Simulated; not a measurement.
LiTiCl₃: what changed settings do

The reference input for the program (plane-wave DFT with PAW):

```yaml
crystal:
  lattice:
    - [5.05918, 0.0, 0.0]
    - [0.0, 5.05918, 0.0]
    - [0.0, 0.0, 4.860325]
  atoms:
    - { symbol: Li, position: [0.5, 0.5, 0.5] }
    - { symbol: Ti, position: [0.0, 0.0, 0.5], spin: 1.0 }
    - { symbol: Cl, position: [0.0, 0.5, 0.5] }
    - { symbol: Cl, position: [0.5, 0.0, 0.5] }
    - { symbol: Cl, position: [0.0, 0.0, 0.0] }
basis:
  ecutwfc: 420
kpoints:
  mp_grid: { grid: [4, 4, 4] }
hamiltonian:
  xc: pbe
scf:
  occupations: { method: gaussian, width: 0.1 }
  lower_state_search: "off"
output:
  forces: true
  stress: true
  eigenvalues: true
  populations: true
magnetization:
  spin_polarized: true
```

Command:

```bash
dft run input.yaml --threads 1 --pin off --max-ram 1331MiB --backend cpu --events-out ev --progress --plain --runs-dir out
```

The run converges in 13 SCF iterations on 18 irreducible k-points: pressure 0.72 GPa, no gap, cell moment 2.00 μB.

Settings here are deliberately varied, not converged. Each trial's input is given as a difference from the reference's; energies are extrapolated to zero smearing where there is one, and pressure is positive in compression.

Trial 1:

```diff
 crystal:
   atoms:
-    - { symbol: Ti, position: [0.0, 0.0, 0.5], spin: 1.0 }
+    - { symbol: Ti, position: [0.0, 0.0, 0.5], spin: 1.57 }
 scf:
-  occupations: { method: gaussian, width: 0.1 }
+  occupations: { method: cold, width: "0.005 Ry" }
```

The run converges in 16 SCF iterations on 18 irreducible k-points: energy 1.09 meV per atom above the reference, pressure 0.71 GPa, no gap, cell moment 2.00 μB. It warns that the state wasn't tested for a lower one.

Trial 2:

```diff
 crystal:
   atoms:
-    - { symbol: Ti, position: [0.0, 0.0, 0.5], spin: 1.0 }
+    - { symbol: Ti, position: [0.0, 0.0, 0.5], spin: 1.57 }
 basis:
-  ecutwfc: 420
+  ecutwfc: 40
 kpoints:
-  mp_grid: { grid: [4, 4, 4] }
+  mp_grid: { grid: [2, 4, 2] }
 scf:
-  lower_state_search: "off"
+  lower_state_search: standard
+  mixing: { beta: 0.094 }
+  initial_density: { chi_scale: 0, normalization: atom }
+  max_iter: 30
+  convergence: { dr2_threshold: "1e-5 eV" }
```

The run converges in 12 SCF iterations on 12 irreducible k-points: energy 114 eV per atom above the reference, pressure -31.23 GPa (unreliable at so low a cutoff), no gap, cell moment 0.00 μB. It warns that the cutoff lies under the recommended one, 420 eV for these potentials; that the count of filled bands differs between k-points; that the SCF threshold is loose for the forces; that the starting moments were lost; that the SCF threshold is loose for the stress; that the mesh lowers the symmetry.

Trial 3:

```diff
 crystal:
   atoms:
-    - { symbol: Ti, position: [0.0, 0.0, 0.5], spin: 1.0 }
+    - { symbol: Ti, position: [0.0, 0.0, 0.5], spin: 1.57 }
 hamiltonian:
-  xc: pbe
+  xc: blyp
```

The run converges in 15 SCF iterations on 18 irreducible k-points: pressure 2.66 GPa, no gap, cell moment 2.00 μB.

Trial 4:

```diff
 crystal:
   atoms:
-    - { symbol: Ti, position: [0.0, 0.0, 0.5], spin: 1.0 }
+    - { symbol: Ti, position: [0.0, 0.0, 0.5], spin: 1.57 }
 kpoints:
-  mp_grid: { grid: [4, 4, 4] }
+  mp_grid: { grid: [2, 2, 2] }
 hamiltonian:
-  xc: pbe
+  xc: rpbe
 scf:
-  occupations: { method: gaussian, width: 0.1 }
+  occupations: { method: gaussian, width: 0.11 }
+  n_extra_bands: 20
+  max_iter: 80
+  convergence: { dr2_threshold: "1e-4 eV" }
```

The run converges in 16 SCF iterations on 6 irreducible k-points: pressure 2.90 GPa, no gap, cell moment 2.00 μB. It warns that the SCF threshold is loose for the forces; that the state wasn't tested for a lower one; that the SCF threshold is loose for the stress.

Trial 5 (origin moved):

```diff
 crystal:
   atoms:
-    - { symbol: Li, position: [0.5, 0.5, 0.5] }
-    - { symbol: Ti, position: [0.0, 0.0, 0.5], spin: 1.0 }
-    - { symbol: Cl, position: [0.0, 0.5, 0.5] }
-    - { symbol: Cl, position: [0.5, 0.0, 0.5] }
-    - { symbol: Cl, position: [0.0, 0.0, 0.0] }
+    - { symbol: Li, position: [0.763, 0.517, 0.975] }
+    - { symbol: Ti, position: [0.263, 0.017, 0.975], spin: 1.57 }
+    - { symbol: Cl, position: [0.263, 0.517, 0.975] }
+    - { symbol: Cl, position: [0.763, 0.017, 0.975] }
+    - { symbol: Cl, position: [0.263, 0.017, 0.475] }
 basis:
-  ecutwfc: 420
+  ecutwfc: 160
 kpoints:
-  mp_grid: { grid: [4, 4, 4] }
+  mp_grid: { grid: [4, 1, 5] }
 hamiltonian:
-  xc: pbe
+  xc: revpbe
 scf:
-  occupations: { method: gaussian, width: 0.1 }
+  occupations: { method: tetrahedron }
```

The run converges in 14 SCF iterations on 9 irreducible k-points: pressure -0.46 GPa (unreliable at so low a cutoff), no gap, cell moment 2.00 μB. It warns that the printed bands weren't solved further after the SCF; that the cutoff lies under the recommended one, 420 eV for these potentials; that the state wasn't tested for a lower one; that the mesh lowers the symmetry; that forces and stress under tetrahedra may miss the energy's slope.

Wall time of the runs with 5 atoms in the input: revPBE single point, 2.4 s; RPBE single point, 8.7 s; PBE single point (3 runs), 1.8 to 15 s each; BLYP single point, 13 s. They ran on one thread (processor not recorded). The times give a sense of scale, and aren't a controlled comparison. The program was a development build.
